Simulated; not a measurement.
InP (CsCl type, Pm-3m), a = b = c = 3.3872 Å, α = β = γ = 90.00°.

Relaxed with PBEsol.

Task: Decompose the optical modes at the zone centre into irreducible representations, and say which are infrared and Raman allowed.

Result: Point group m-3m: Γ_opt = T1u. Infrared: T1u. Raman: none.

Task: Assign frequencies (DFPT, DFT-PBEsol with PAW potentials).

Result: T1u 116 cm⁻¹.

A made-up cell: these elements were put on the sites of a structure type; neither database checked (COD, Materials Project) lists it. It is not the phase usual at ambient conditions (space group No. 216). The PBEsol relaxation kept the symmetry of its start; its stability against distortions is not shown here. As this level gives no gap, phonon frequencies hold no LO–TO term and depend on the k-mesh and smearing (Fermi–Dirac, 0.1 eV here).

Potentials: the earlier of the program's two PAW sets. The files were generated under PBE; for other functionals the program regenerates the frozen cores, and for LDA and PBEsol the local potential too.
